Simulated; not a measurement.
Input and command of a plane-wave DFT calculation:

```yaml
crystal:
  lattice:
    - [2.7879170996, -1.6096046879, -2.2805008955]
    - [0.0, 3.2192093758, -2.2805008955]
    - [9.9899433429, 5.7676964782, 4.1810703418]
  atoms:
    - { symbol: Ba, position: [0.5615220735, 0.5615220735, 0.7508240802] }
    - { symbol: Ba, position: [0.9503887402, 0.9503887402, 0.0841574135] }
    - { symbol: Ba, position: [0.7559554069, 0.7559554069, 0.4174907468] }
    - { symbol: Ti, position: [-0.0462246844, -0.0462246844, 0.9204294043] }
    - { symbol: Ti, position: [0.3426419822, 0.3426419822, 0.2537627376] }
    - { symbol: Ti, position: [0.1482086489, 0.1482086489, 0.587096071] }
    - { symbol: O, position: [-0.0243597407, -0.5201017624, 0.9143275028] }
    - { symbol: O, position: [0.364506926, -0.1312350957, 0.2476608361] }
    - { symbol: O, position: [0.1700735927, -0.325668429, 0.5809941694] }
    - { symbol: O, position: [-0.5201017624, -0.0243597407, 0.9143275028] }
    - { symbol: O, position: [-0.1312350957, 0.364506926, 0.2476608361] }
    - { symbol: O, position: [-0.325668429, 0.1700735927, 0.5809941694] }
    - { symbol: O, position: [0.4625514856, 0.4625514856, 0.0795748433] }
    - { symbol: O, position: [0.2681181523, 0.2681181523, 0.4129081767] }
    - { symbol: O, position: [0.0736848189, 0.0736848189, 0.74624151] }
basis:
  ecutwfc: 420
kpoints:
  mp_grid: { grid: [7, 7, 3] }
hamiltonian:
  xc: lda
scf:
  occupations: { method: gaussian, width: 0.05 }
output:
  forces: true
  stress: true
  eigenvalues: true
```

```bash
dft run input.yaml --threads 2 --pin off --max-ram 5120MiB --backend cpu --events-out ev --progress --plain --runs-dir out
```

Processor: Intel(R) Xeon(R) Platinum 8488C (Sapphire Rapids), 2 threads, on a host shared with other jobs.

Problem. How long does it run, and how much memory does it take?

Solution. About 45 s on 2 threads of Intel(R) Xeon(R) Platinum 8488C (Sapphire Rapids), with other jobs on the host, peak memory 0.8 GiB. 
